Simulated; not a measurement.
ZnGa$_{2}$O$_{4}$:
```xyz
14
Lattice="0.0000 4.1642 4.1642 4.1642 0.0000 4.1642 4.1642 4.1642 0.0000" Properties=species:S:1:pos:R:3 pbc="T T T"
Zn     0.0000     0.0000     0.0000
Zn     2.0821     2.0821     2.0821
Ga     3.1232     3.1232     5.2053
Ga     3.1232     5.2053     3.1232
Ga     5.2053     5.2053     5.2053
Ga     5.2053     3.1232     3.1232
O      5.1086     3.2198     5.1086
O      7.1907     7.1907     7.1907
O      3.2198     5.1086     5.1086
O      5.3019     5.3019     7.1907
O      5.1086     5.1086     3.2198
O      7.1907     5.3019     5.3019
O      3.2198     3.2198     3.2198
O      5.3019     7.1907     5.3019
```

Relaxed with plane-wave PAW r²SCAN. Indices refer to the conventional cell of Fd-3m, a = 8.3284 Å, b = 8.3284 Å, c = 8.3284 Å, α = 90.00°, β = 90.00°, γ = 90.00°.

Task: Simulate the powder diffraction pattern (Cu Kα, λ = 1.54184 Å; lines above 1 %) up to 2θ = 90°.

Result: Simulated powder pattern, Cu Kα, λ = 1.54184 Å (kinematic, ideal powder, no thermal factors, no anomalous dispersion; the 30 strongest lines at most, above 1 %, up to 2θ = 90°):

```
2θ (°)  d (Å)  I/Imax (%)          hkl
------  -----  ----------  -----------
18.45   4.808          11        (111)
30.36   2.945          28        (220)
35.76   2.511         100        (311)
37.41   2.404          14        (222)
43.46   2.082          18        (400)
53.93   1.700         9.9        (422)
57.50   1.603          37  (511)+(333)
63.15   1.472          44        (440)
66.41   1.408         1.8        (531)
71.67   1.317         3.7        (620)
74.74   1.270          11        (533)
75.76   1.256         7.6        (622)
79.78   1.202         2.9        (444)
82.76   1.166         1.1  (551)+(711)
87.69   1.113         5.0        (642)
```

The r²SCAN relaxation kept the symmetry of its start.

Potentials: the earlier of the program's two PAW sets.
